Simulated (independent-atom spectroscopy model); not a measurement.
**X-ray reflectivity of Ti / Al₂O₃**

Calculated: specular X-ray reflectivity by Parratt recursion with Névot-Croce roughness and Henke factors; no beam divergence or background; θ is the grazing angle of incidence, not 2θ. Photon energy 17479.3 eV; layers from the top.

```
layer  density (g/cm³)  thickness (nm)  roughness of its top (nm)
   Ti             4.23            12.3                       0.38
Al₂O₃             3.95       substrate                       0.63
```

(θ (°), log₁₀ R): (0.090, -0.02), (0.130, -0.06), (0.170, -1.26), (0.210, -1.83), (0.250, -2.21), (0.290, -2.49), (0.330, -2.77), (0.370, -3.02), (0.410, -3.22), (0.450, -3.39), (0.490, -3.58), (0.530, -3.76), (0.570, -3.91), (0.610, -4.04), (0.650, -4.19), (0.690, -4.34), (0.730, -4.47), (0.770, -4.59), (0.810, -4.72), (0.850, -4.86), (0.890, -4.98), (0.930, -5.09), (0.970, -5.21), (1.010, -5.34), (1.050, -5.45), (1.090, -5.56), (1.130, -5.68), (1.170, -5.80), (1.210, -5.92), (1.250, -6.03), (1.290, -6.14), (1.330, -6.26), (1.370, -6.38), (1.410, -6.49), (1.450, -6.61), (1.490, -6.73), (1.530, -6.85), (1.570, -6.97), (1.610, -7.09), (1.650, -7.21)

The reflectivity stays below one half from 0.17° on. Away from its ends the grid shows no minima deeper than 0.02 in log₁₀ R, and log₁₀ R is -7.2 at 1.65°.
